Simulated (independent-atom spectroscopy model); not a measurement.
Simulated ion backscattering from a thin film (Rutherford cross sections with L'Ecuyer screening, mean atomic weights, no energy loss or resonances); ideal resolution, and atoms about as light as the ion give no peak. Conditions: 1.5 MeV ⁴He ions, scattering angle 120°.

Task: Which composition gives this spectrum?

| energy (keV) | relative intensity |
| --- | --- |
| 1222 | 39.8 |
| 1271 | 52.0 |
| 1386 | 100.0 |

In this model the signal per atom, relative to the largest, is 0.199 for the peak at 1222, 0.260 for the peak at 1271, 1.00 for the peak at 1386.

A. EuNiGe₃
B. EuNiGe₂
C. EuNi₂Ge₂
D. EuNiGe

Result: C. Assignments: 1222 Ni, 1271 Ge, 1386 Eu. Intensity over signal per atom gives Ni 39.8/0.199 ≈ 200, Ge 52.0/0.260 ≈ 200, Eu 100.0/1.00 ≈ 100, in the ratio 2 : 2 : 1.
